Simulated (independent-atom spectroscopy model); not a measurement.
# X-ray reflectivity of Pt / HfN / Al₂O₃

Model calculation of the specular X-ray reflectivity by Parratt recursion with Névot-Croce roughness and Henke factors; no beam divergence or background; θ is the grazing angle of incidence, not 2θ. Photon energy 10000 eV; layers from the top.

| layer | density (g/cm³) | thickness (nm) | roughness of its top (nm) |
| --- | --- | --- | --- |
| Pt | 19.73 | 11.1 | 0.66 |
| HfN | 13.3 | 54.5 | 0.82 |
| Al₂O₃ | 3.95 | substrate | 0.22 |

(θ (°), log₁₀ R): (0.060, -0.01), (0.070, -0.01), (0.080, -0.01), (0.090, -0.01), (0.100, -0.02), (0.110, -0.02), (0.120, -0.02), (0.130, -0.02), (0.140, -0.02), (0.150, -0.02), (0.160, -0.03), (0.170, -0.03), (0.180, -0.03), (0.190, -0.03), (0.200, -0.03), (0.210, -0.04), (0.220, -0.04), (0.230, -0.04), (0.240, -0.04), (0.250, -0.04), (0.260, -0.05), (0.270, -0.05), (0.280, -0.05), (0.290, -0.06), (0.300, -0.06), (0.310, -0.06), (0.320, -0.07), (0.330, -0.07), (0.340, -0.08), (0.350, -0.09), (0.360, -0.09), (0.370, -0.10), (0.380, -0.12), (0.390, -0.13), (0.400, -0.15), (0.410, -0.17), (0.420, -0.20), (0.430, -0.23), (0.440, -0.27), (0.450, -0.33), (0.460, -0.40), (0.470, -0.48), (0.480, -0.58), (0.490, -0.71), (0.500, -0.86), (0.510, -1.02), (0.520, -1.17), (0.530, -1.36), (0.540, -1.52), (0.550, -1.54), (0.560, -1.55), (0.570, -1.59), (0.580, -1.55), (0.590, -1.47), (0.600, -1.46), (0.610, -1.50), (0.620, -1.52), (0.630, -1.49), (0.640, -1.49), (0.650, -1.56)

The reflectivity stays below one half from 0.45° on. Away from its ends the grid shows 2 minima deeper than 0.02 in log₁₀ R, and log₁₀ R is -1.6 at 0.65°.
